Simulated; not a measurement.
Y2Co3Si5:
```xyz
20
Lattice="5.3534 5.6772 0.0000 -5.3534 5.6772 0.0000 -2.6418 0.0000 4.8150" Properties=species:S:1:pos:R:3 pbc="T T T"
Y      0.5636     7.2110     3.5452
Y     -3.2054     4.1433     1.2699
Y     -4.5263     7.2110     3.6774
Y      1.8845     4.1433     1.1376
Co    -3.3758     4.1140     4.2054
Co     0.7340     7.2403     0.6097
Co    -0.5869     4.1140     3.0172
Co    -2.0549     7.2403     1.7979
Co    -1.9813     0.0458     3.6113
Co    -0.6604    11.3085     1.2038
Si    -5.3831     4.5433     3.1937
Si     2.7413     6.8110     1.6213
Si     1.4204     4.5433     4.0288
Si    -4.0622     6.8110     0.7862
Si    -1.9813     2.4557     3.6113
Si    -0.6604     8.8986     1.2038
Si    -1.9813     5.8067     3.6113
Si    -0.6604     5.5476     1.2038
Si    -1.9813     8.7239     3.6113
Si    -0.6604     2.6305     1.2038
```
The run is spin-polarised; directions of the spins, atom by atom: 0 0 0 0 0 0 0 0 ↓ ↓ 0 0 0 0 0 0 0 0 0 0 (only the large moments are marked; the other four Co carry small ones, also ↓).

Relaxed with r²SCAN. Special points in fractions of this cell's reciprocal vectors: Γ (0.000, 0.000, 0.000); A (0.000, 0.000, 0.500); I2 (0.273, 0.273, 0.500); I (-0.273, 0.727, 0.500); M2 (-0.500, 0.500, 0.500); Y (0.500, 0.500, 0.000); L2 (0.000, 0.500, 0.500); V2 (0.000, 0.500, 0.000).

List the band energies nearest the Fermi level at these points for DFT-r²SCAN with PAW potentials.

In eV from the Fermi level; about four levels below and three above (degenerate sets whole), none deeper than 8.9 eV; points with the same levels are listed once.

| k | below | above |
|---|---|---|
| Γ ↑ | -0.85 -0.44 -0.22 -0.18 | 0.37 0.49 0.69 |
| A ↑ | -0.75 -0.75 -0.44 -0.44 | 0.20 0.20 0.93 0.93 |
| I2 ↑ | -0.67 -0.67 -0.14 -0.14 | 0.04 0.04 0.76 0.76 |
| M2 ↑ | -0.54 -0.54 -0.44 -0.44 | 0.40 0.40 0.79 0.79 |
| Y ↑ | -0.77 -0.62 -0.20 -0.03 | 0.10 0.48 1.20 |
| L2 ↑ | -0.61 -0.60 -0.54 -0.51 | 0.10 0.17 0.42 |
| V2 ↑ | -0.87 -0.85 -0.56 -0.14 | 0.06 0.35 0.59 |
| Γ ↓ | -0.64 -0.54 -0.50 -0.30 | 0.23 0.33 0.48 |
| A ↓ | -0.59 -0.59 -0.06 -0.06 | 0.64 0.64 1.08 1.08 |
| I2 ↓ | -0.36 -0.36 -0.12 -0.12 | 0.45 0.45 0.80 0.80 |
| M2 ↓ | -0.90 -0.90 -0.75 -0.75 | 0.17 0.17 0.66 0.66 |
| Y ↓ | -0.57 -0.55 -0.52 -0.20 | 0.40 1.37 1.46 |
| L2 ↓ | -0.70 -0.27 -0.15 -0.01 | 0.43 0.81 0.84 |
| V2 ↓ | -0.86 -0.53 -0.28 -0.22 | 0.20 0.38 0.80 |

Space group C2/c. The workflow started from a Materials Project entry (that database holds measured and hypothetical structures alike); the Crystallography Open Database copy checked does not list it. Whether it is the stable phase at ambient conditions was not checked. The r²SCAN relaxation kept the symmetry of its start; whether a distortion lowers the energy is not shown. Magnetic state: ferromagnetic, chosen from 3 collinear starts compared on coarse meshes (ties went to the first, and starts can fall back to one state), not a proven ground state. Other orbital occupations within this spin state were not tried. Spin–orbit coupling is left out wherever it is not named.

Potentials: the later of the program's two PAW sets.
